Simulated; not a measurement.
Here is the system:

BN:
```cif
data_B4N4
_chemical_formula_sum 'B4 N4'
_space_group_name_H-M_alt 'P 1'
_space_group_IT_number 1
_cell_length_a 4.40272
_cell_length_b 4.40272
_cell_length_c 2.53888
_cell_angle_alpha 90.000
_cell_angle_beta 90.000
_cell_angle_gamma 90.000
loop_
_space_group_symop_operation_xyz
  'x, y, z'
loop_
_atom_site_label
_atom_site_type_symbol
_atom_site_fract_x
_atom_site_fract_y
_atom_site_fract_z
_atom_site_occupancy
B1 B 0.17418 0.17418 0.00000 1
B2 B 0.82582 0.82582 0.00000 1
N1 N 0.81228 0.18772 0.00000 1
N2 N 0.18772 0.81228 0.00000 1
N3 N 0.68772 0.68772 0.50000 1
N4 N 0.31228 0.31228 0.50000 1
B3 B 0.32582 0.67418 0.50000 1
B4 B 0.67418 0.32582 0.50000 1
```

This is the r²SCAN-relaxed structure.

**Question.** All from r²SCAN (plane waves, PAW), unless another level is named. Give the Bader charges.

**Answer.** B +2.27, N -2.27 e.

Space group P4_2/mnm. The start of the workflow was typed in or built on a structure type; the Crystallography Open Database copy checked does not list it. It is not the phase usual at ambient conditions (space group No. 186, 194, 216). The r²SCAN relaxation kept the symmetry of its start; whether a distortion lowers the energy is not shown.

Potentials: the later of the program's two PAW sets.
